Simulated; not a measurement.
GaN (zinc blende, F-43m), plane-wave PAW PBEsol. The conduction-band minimum lies at Γ, with 1 equivalent valley. Second derivatives d²E/dk² of the lowest band at one valley (eV·Å²), along Cartesian directions:

```csv
direction,d²E/dk²
[100],49.34
[010],49.34
[001],49.34
[110],49.32
[101],49.32
[011],49.32
```

**Question.** Find the principal effective masses, the density-of-states mass and the conductivity mass.

**Answer.** Off-diagonal terms follow from H_xy = H[110] − (H_xx + H_yy)/2, and m*/mₑ = 7.620 eV·Å² over each eigenvalue: 0.15, 0.15, 0.15. One valley's DOS mass (m₁m₂m₃)^(1/3) = 0.15, conductivity mass 3/(Σ 1/mᵢ) = 0.15 mₑ.

**Question.** What effective density of states Nc follows at 300 K for parabolic valleys?

**Answer.** Nc = 2.509e19 × 1 × (0.15)^(3/2) ≈ 1.5e18 cm⁻³.

The PBEsol relaxation kept the symmetry of its start. Spin–orbit coupling is left out wherever it is not named.

Potentials: the earlier of the program's two PAW sets. The files were generated under PBE; for other functionals the program regenerates the frozen cores, and for LDA and PBEsol the local potential too.

Edges and masses are those of Kohn–Sham bands, whose gap is no quasiparticle gap.
